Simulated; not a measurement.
A starting guess for Os:

```
CELL_PARAMETERS angstrom
      2.74000     0.00000     0.00000
     -1.37000     2.37291     0.00000
      0.00000     0.00000     4.32646
ATOMIC_POSITIONS crystal
  Os 0.33333 0.66667 0.75000
  Os 0.66667 0.33333 0.25000
```

Problem. What pressure does plane-wave PAW PBEsol find here?

Solution. -5.1 GPa.

Problem. Cell and atoms are relaxed under the start's symmetry. What changes?

Solution. The volume shrinks by 1.2 % and the energy changes by -3 meV/atom; space group P6_3/mmc. Structure at the end of this first relaxation, on a 14×14×8 k-mesh:
```
CELL_PARAMETERS angstrom
      2.72984     0.00000     0.00000
     -1.36492     2.36411     0.00000
      0.00000     0.00000     4.30617
ATOMIC_POSITIONS crystal
  Os 0.33333 0.66667 0.75000
  Os 0.66667 0.33333 0.25000
```

The cell was relaxed with PBEsol under the symmetry of its start. The run is not spin-polarised. Scalar-relativistic: spin–orbit coupling is off unless named, which matters more the heavier the elements.

Potentials: the earlier of the program's two PAW sets. The files were generated under PBE; for other functionals the program regenerates the frozen cores, and for LDA and PBEsol the local potential too.
